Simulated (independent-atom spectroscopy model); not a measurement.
## X-ray reflectivity of Ni / SiC

Model calculation of the specular X-ray reflectivity by Parratt recursion with Névot-Croce roughness and Henke factors; no beam divergence or background; θ is the grazing angle of incidence, not 2θ. Photon energy 6930.3 eV; layers from the top.

```
layer  density (g/cm³)  thickness (nm)  roughness of its top (nm)
   Ni             8.86            3.47                       0.93
  SiC             3.21       substrate                       0.44
```

(θ (°), log₁₀ R): (0.100, -0.01), (0.150, -0.01), (0.200, -0.01), (0.250, -0.02), (0.300, -0.06), (0.350, -0.38), (0.400, -0.57), (0.450, -0.73), (0.500, -0.88), (0.550, -1.02), (0.600, -1.16), (0.650, -1.30), (0.700, -1.43), (0.750, -1.57), (0.800, -1.72), (0.850, -1.86), (0.900, -2.01), (0.950, -2.17), (1.000, -2.34), (1.050, -2.51), (1.100, -2.69), (1.150, -2.88), (1.200, -3.09), (1.250, -3.31), (1.300, -3.55), (1.350, -3.81), (1.400, -4.08), (1.450, -4.33), (1.500, -4.52), (1.550, -4.58), (1.600, -4.56), (1.650, -4.51), (1.700, -4.46), (1.750, -4.43), (1.800, -4.41), (1.850, -4.42), (1.900, -4.44), (1.950, -4.47), (2.000, -4.51), (2.050, -4.57), (2.100, -4.63), (2.150, -4.69), (2.200, -4.76), (2.250, -4.84), (2.300, -4.92), (2.350, -5.00), (2.400, -5.09), (2.450, -5.17), (2.500, -5.25), (2.550, -5.34), (2.600, -5.42), (2.650, -5.49), (2.700, -5.57), (2.750, -5.64), (2.800, -5.71), (2.850, -5.78), (2.900, -5.85), (2.950, -5.91), (3.000, -5.98), (3.050, -6.04)

The reflectivity stays below one half from 0.35° on. Away from its ends the grid shows 1 minimum deeper than 0.02 in log₁₀ R, and log₁₀ R is -6.0 at 3.05°.
